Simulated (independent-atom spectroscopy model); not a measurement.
# Microprobe k-ratios of Ti₆Sn₅

Material: Ti₆Sn₅, density 6.891 g/cm³ (from a DFT-relaxed cell). Simulated microprobe data: single-scattering Monte Carlo (8000 tracks, Dirac elastic cross sections, Joy-Luo stopping), k-ratios against notional pure-element standards, absorption on the way out, no fluorescence or Coster-Kronig feeding. H to Be give no line.

Input settings:

```yaml
task: "epma"
elements: ["Ti", "Sn"]
counts: [6, 5]
density: 6.891   # g/cm^3
beam_energy: 10.0   # keV
take_off_angle: 40   # deg
```

Beam 10 keV at normal incidence, take-off angle 40°.

| line | mass share (%) | k-ratio | k / mass fraction | escaping fraction | mean depth (nm) |
| --- | --- | --- | --- | --- | --- |
| Ti Kα | 32.6 | 0.348 | 1.07 | 0.92 | 96 |
| Sn Lα | 67.4 | 0.633 | 0.94 | 0.96 | 110 |

Run: 0.40 s of CPU time on 1 thread of Intel(R) Xeon(R) Processor @ 2.60GHz (shared host), peak memory 0.87 GiB. The time includes the standards where they had not yet been cached.
